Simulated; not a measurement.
Data:

Te$_{3}$As$_{2}$:
```xyz
10
Lattice="7.4858 2.0357 0.0000 -7.4858 2.0357 0.0000 -1.0265 0.0000 10.0785" Properties=species:S:1:pos:R:3 pbc="T T T"
Te    -7.1582     2.0357     2.8824
Te     6.1318     2.0357     7.1961
Te     3.8725     2.0357     3.3842
Te    -4.8989     2.0357     6.6943
Te    -1.9789     2.0357     0.3202
Te     0.9524     2.0357     9.7583
As     1.4159     2.0357     4.4143
As    -2.4424     2.0357     5.6642
As    -4.5538     2.0357     1.4169
As     3.5273     2.0357     8.6616
```

This is the PBE-relaxed structure.

Q: All from plane-wave PAW PBE, unless another level is named. Estimate the band gap.

A: 0.44 eV (indirect).

Q: Give the smallest direct gap on the standard path.

A: 0.55 eV.

Q: Next, the formation energy from the elements (no fitted shifts)?

A: -0.015 eV/atom.

Space group C2/m. The first step of the workflow began from a Materials Project structure, measured or hypothetical; the Crystallography Open Database files this formula in space group No. 12, but the cells were not matched. Whether it is the stable phase at ambient conditions was not checked. The PBE relaxation kept the symmetry of its start; whether a distortion lowers the energy is not shown. A crystal of weakly bound chains computed without a dispersion correction: the cell and the soft elastic constants depend strongly on that. The references are the lowest solids computed at this level, not always the standard phases. Scalar-relativistic: spin–orbit coupling is off unless named, which matters more the heavier the elements.

Potentials: the earlier of the program's two PAW sets.
